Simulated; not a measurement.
Relaxed-ion elastic tensor of HfO2 in space group Pbca (No. 61; Hf on 8c, O on 8c, O on 8c) in GPa (Voigt order), the unnamed program at the PBEsol level (PAW); density 10.64 g/cm³, 10.95 Å³ per atom.

```tsv
	1	2	3	4	5	6
1	387	134	140	0.0	0.0	0.0
2	134	373	172	0.0	0.0	0.0
3	140	172	450	0.0	0.0	0.0
4	0.0	0.0	0.0	135	0.0	0.0
5	0.0	0.0	0.0	0.0	104	0.0
6	0.0	0.0	0.0	0.0	0.0	99.6
```

**Question.** Is the crystal mechanically stable?

**Answer.** Yes: the smallest eigenvalue of C is 99.6 GPa.

**Question.** Work out the Voigt, Reuss and Hill averages.

**Answer.** K_V = 234, K_R = 231, K_H = 233; G_V = 119, G_R = 116, G_H = 117 GPa.

**Question.** Give Young's modulus, Poisson's ratio, Pugh's ratio and the universal anisotropy index.

**Answer.** E = 9KG/(3K + G) = 301 GPa; ν = 0.28; K/G = 1.98 (ductile by the Pugh limit of 1.75); A_U = 5G_V/G_R + K_V/K_R − 6 = 0.11.

**Question.** Estimate the sound speeds and the Debye temperature.

**Answer.** v_l = √((K + 4G/3)/ρ) = 6050 m/s, v_t = √(G/ρ) = 3320 m/s, mean 3700 m/s; Θ = (h/k)(3n/4πV)^(1/3) v_m = 496 K.

**Question.** How much does each axis shrink under pressure?

**Answer.** Linear compressibilities β_i = Σ_j S_ij (j = 1 to 3): x 1.6, y 1.6, z 1.1 per TPa.

The workflow started from a Materials Project entry (that database holds measured and hypothetical structures alike); the Crystallography Open Database files this formula in space group No. 61, but the cells were not matched. It is not the phase usual at ambient conditions (space group No. 14, 29). The cell was relaxed with PBEsol under the symmetry of its start; its stability against distortions is not shown here. No spin polarisation was allowed. Spin–orbit coupling is left out wherever it is not named.

Potentials: the earlier of the program's two PAW sets. The files were generated under PBE; for other functionals the program regenerates the frozen cores, and for LDA and PBEsol the local potential too.
